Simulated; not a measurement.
Zr:
```yaml
crystal:
  lattice:
    - [-1.79085, 1.79085, 1.79085]
    - [1.79085, -1.79085, 1.79085]
    - [1.79085, 1.79085, -1.79085]
  atoms:
    - { symbol: Zr, position: [0.00000, 0.00000, 0.00000] }
```

Relaxed with r²SCAN. Special points in fractions of this cell's reciprocal vectors: Γ (0.000, 0.000, 0.000); H (0.500, -0.500, 0.500); N (0.000, 0.000, 0.500); P (0.250, 0.250, 0.250).

List the band energies nearest the Fermi level at these points for DFT-r²SCAN with PAW potentials.

In eV from the Fermi level; about four levels below and three above (degenerate sets whole), none deeper than 8.9 eV; points with the same levels are listed once.

```tsv
k	below	above
Γ	-5.72	1.31 1.31 1.31
H	-2.78 -2.78	5.99 5.99 5.99
N	-2.95 -0.63	1.56 3.91 4.59
P	-0.59 -0.59 -0.59	4.72 4.72 8.31
```

Space group Im-3m (bcc (W type)). This is a known high-temperature phase of the composition, computed here at zero pressure and temperature. The r²SCAN relaxation kept the symmetry of its start. At this level the phase is mechanically unstable. The run is not spin-polarised. Scalar-relativistic: spin–orbit coupling is off unless named, which matters more the heavier the elements.

Potentials: the earlier of the program's two PAW sets.
